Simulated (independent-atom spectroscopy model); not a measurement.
# Electron backscattering and penetration of Fe₃Ge

Material: Fe₃Ge, density 8.164 g/cm³ (from a cell in the Crystallography Open Database). Monte Carlo simulation with 6000 electron tracks, free-atom Dirac elastic cross sections and the Joy-Luo stopping power; no straggling, secondaries or channelling.

Beam tilt 0° from the normal.

```
beam (keV)  backscatter coefficient  mean exit energy / beam energy  depth holding 99 % of tracks (nm)  median deposition depth (nm)  radius holding 90 % of exits (nm)
         7                     0.29                            0.68                                200                            62                                110
        15                     0.29                            0.68                                690                           220                                400
        20                     0.29                            0.69                               1100                           360                                630
```

Run: 1.4 s of CPU time on 1 thread of Intel(R) Xeon(R) Processor @ 2.60GHz (shared host), peak memory 0.87 GiB.
